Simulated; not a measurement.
**Sc2CS2 as a free-standing sheet: computed properties**

Sc2CS2:
```xyz
5
Lattice="3.5182 0.0000 0.0000 -1.7591 3.0469 0.0000 0.0000 0.0000 37.0000" Properties=species:S:1:pos:R:3 pbc="T T F"
S      0.0000     2.0312    15.7441
Sc     1.7591     1.0156    17.1615
C      0.0000     0.0000    18.5000
Sc     0.0000     2.0312    19.8385
S      1.7591     1.0156    21.2559
```
The layer is periodic in x and y and isolated along z.

Method: r²SCAN+D4 (plane waves, PAW). Lattice and atoms are relaxed at this level; other levels are named.

### Structure

- In-plane lattice = a = 3.518 Å
- Distance between the outermost nuclei = 5.51 Å

### Electronic structure

Electronic character: metallic
Work function: 7.12 eV

Space group P-3m1 (M2XT2 MXene (fcc sites)-type). The layer was typed in or built on a layer type; whether it exists free-standing was not checked. Symmetry was held in the r²SCAN+D4 relaxation; its stability against distortions is not shown here. No spin polarisation was allowed.

Potentials: the later of the program's two PAW sets.
